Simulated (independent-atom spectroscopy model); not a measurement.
# RbOs₂O₆: ion backscattering

Material: RbOs₂O₆, density 7.134 g/cm³ (from a DFT-relaxed cell). Calculated for a thin film: kinematic factor at the mean atomic weight, Rutherford cross section in the laboratory frame with L'Ecuyer screening, area = atoms × cross section. Energy loss, isotope splitting and nuclear resonances are left out, resolution is ideal, and atoms about as light as the ion give no peak.

Input settings:

```yaml
task: "rbs"
elements: ["Rb", "Os", "O"]
counts: [1, 2, 6]
density: 7.134   # g/cm^3
ion: "He"
ion_energy: 2.0   # MeV
scattering_angle: 170   # deg
```

Conditions: 2 MeV ⁴He ions, scattering angle 170°.

```
energy (keV)  assignment  relative intensity  kinematic factor  cross section (b/sr)
         725           O                 3.0            0.3625                0.0741
        1660          Rb                11.9            0.8302                  1.78
        1840          Os               100.0            0.9199                  7.47
```
